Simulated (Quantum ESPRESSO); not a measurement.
```yaml
crystal:
  lattice:
    - [1.64399, 0.94916, 4.76205]
    - [-1.64399, 0.94916, 4.76205]
    - [0.00000, -1.89832, 4.76205]
  atoms:
    - { symbol: Li, position: [0.00526, 0.00526, 0.00526] }
    - { symbol: C, position: [0.49746, 0.49746, 0.49746] }
    - { symbol: N, position: [0.41396, 0.41396, 0.41396] }
    - { symbol: O, position: [0.58332, 0.58332, 0.58332] }
```
The cell comes from the Materials Project (a computed structure). It is LiCNO in R3m; whether this form has been observed was not checked. Stability against distortions was not tested. Forces on the atoms reach 0.46 eV/Å at this level.

With PBE (a modified build of Quantum ESPRESSO; gradients by PAW reconstruction on its ground state; JTH PAW datasets, 25 Ha):

| quantity | PBE |
|---|---|
| Vzz N (a.u.) | -0.120 |
| Vzz O (a.u.) | 1.158 |

Cores are frozen. Against all-electron runs on small test molecules, this scheme's |Vzz| missed by +9 % on C, under 1 % on N, −2 to +6 % on O.

Task: What does the LDA, on its own JTH datasets and the same geometry, give?

Result: 
```csv
quantity,LDA,LDA − PBE
Vzz N (a.u.),-0.154,-0.034
Vzz O (a.u.),1.095,-0.062
```
